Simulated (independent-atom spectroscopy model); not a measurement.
## Angle-resolved photoemission from 3 nm LiF on Al₂O₃

Simulated: angle-resolved photoelectron peak ratio of a uniform film on a substrate, with effective attenuation lengths from TPP-2M inelastic mean free paths (nominal band gaps) corrected for elastic scattering by the single-scattering albedo, Dirac-Hartree-Slater cross sections, magic-angle geometry in the dipole approximation. Angles are from the surface normal. Film LiF (2.38 g/cm³) on Al₂O₃ (3.95 g/cm³), photon energy 1253.6 eV, peaks F 1s (film) and O 1s (substrate).

Attenuation lengths: 2.29 nm for the film peak in the film, 2.80 nm for the substrate peak in the film and 1.62 nm in the substrate.

The ratio is R = R∞·[1 − exp(−d/(L_f cos θ))]/exp(−d/(L_s cos θ)), with L_f and L_s the first two lengths and R∞ = 1.682 the ratio of the bulk signals, which holds the third.

```
emission angle (°)  film/substrate ratio
                 0                  3.59
                10                  3.67
                20                  3.96
                30                  4.52
                40                  5.58
                45                  6.46
                50                  7.75
                55                  9.79
```
